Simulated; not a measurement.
**Sensitivity of the gradients in MoS2 with arsenic replacing Mo to the input**

Cell: a supercell of MoS2 (space group P6_3/mmc) built from a COD entry, with all atoms left at the host's positions.

Space group P-6m2 (No. 187); a = 6.3380, c = 12.3240 Å, γ = 120.00°.

```
site  Wyckoff  site symmetry       x       y       z
  As       1a           -6m2  0.0000  0.0000  0.0000
 Mo2       3j            mm2  0.0000  0.5000  0.0000
 Mo5       3k            mm2  0.1667  0.8333  0.5000
 Mo8       1f           -6m2  0.6667  0.3333  0.5000
  S9       2g            3m.  0.0000  0.0000  0.3730
 S10       6n            .m.  0.0000  0.5000  0.3730
 S13       6n            .m.  0.1667  0.8333  0.8730
 S16       2i            3m.  0.6667  0.3333  0.8730
```

One atom of each set is listed.

Reference run. Level of theory: DFT, PBE, plane waves and PAW, scalar-relativistic, 420 eV cutoff, Γ-centred 4×4×2 k-points, Fermi–Dirac smearing 0.01 eV, cell charge +1.

(1) The input is changed as follows: `total_charge`: 1 → 10; `scf.max_iter`: not typed → 75. What happens to V_zz (10²¹ V/m²) and η?

Results:

(1) 

| site | V_zz reference | η reference | V_zz changed | η changed |
| --- | --- | --- | --- | --- |
| As | -4.14 | 0.00 | -7.35 | 0.00 |
| Mo2 | -10.35 | 0.26 | -12.30 | 0.44 |
| Mo5 | -6.63 | 0.01 | -10.47 | 0.04 |
| Mo8 | -6.44 | 0.00 | -10.82 | 0.00 |
| S9 | -4.76 | 0.00 | -2.37 | 0.00 |
| S10 | -4.58 | 0.01 | -2.85 | 0.07 |
| S13 | -4.06 | 0.77 | 13.29 | 0.09 |
| S16 | -6.02 | 0.00 | -3.51 | 0.00 |

The largest change of V_zz along a kept axis is on Mo8, from -6.44 to -10.82. The whole tensor moves most on S13, by 9.69 along its most changed direction. In per cent, |V_zz| changes by +78 on As, +19 to +68 on Mo, -50 to -38 on S (all sites that start above 2, bar those whose gradient vanishes or changes sign or whose main axis turns by over 40°). On Mo2 V_xx and V_yy change places (or their axes turn by over 50°), so the two values of η hide a larger change. On S13 the largest principal value lies along another axis in the second run, so the two V_zz can't be compared directly. The changed cell holds a charge of +10 on a uniform background, so it isn't the same centre. It has an odd number of electrons and no spin polarisation, so the extra carrier is shared by both spins and spread out, where a real one carries spin and can localise. At these positions the changed run has forces up to 1.1 eV/Å, so its atoms aren't at their own equilibrium. SCF iterations: 15 and 19. The changed input holds a charge that the system can't hold, so its numbers aren't properties of the crystal.

On the reference run: The run isn't spin-polarised, and a state with spin may lie lower. The defect repeats with the cell of 24 atoms, so it feels its images: sites between two images don't show the values beside a lone defect, and zeros or small values of η there can come from the images' arrangement. Mo and S carry a gradient in the pure host already, so the values there aren't the defect's effect alone. A uniform background compensates the cell's charge. The defect cell has no gap above 0.1 eV on its mesh, so the values can hang on the smearing and the k-mesh. Without spin–orbit coupling (the program notes it for Mo) the gradients can shift by some per cent, and by up to a factor of two, as the program warns. The neighbours have not yet relaxed around the defect (largest force 0.61 eV/Å), so a real crystal will differ.

Of two timed runs behind this (inputs of 24 atoms), the shorter took 37 s of wall time and the longer 47 s, on one thread of Intel Xeon 6975P-C (Granite Rapids). Launch command: `dft run input.yaml --threads 1 --pin off --max-ram 3072MiB --backend cpu --events-out ev --progress --plain --runs-dir out`. The machines were shared, and the program was a development build.
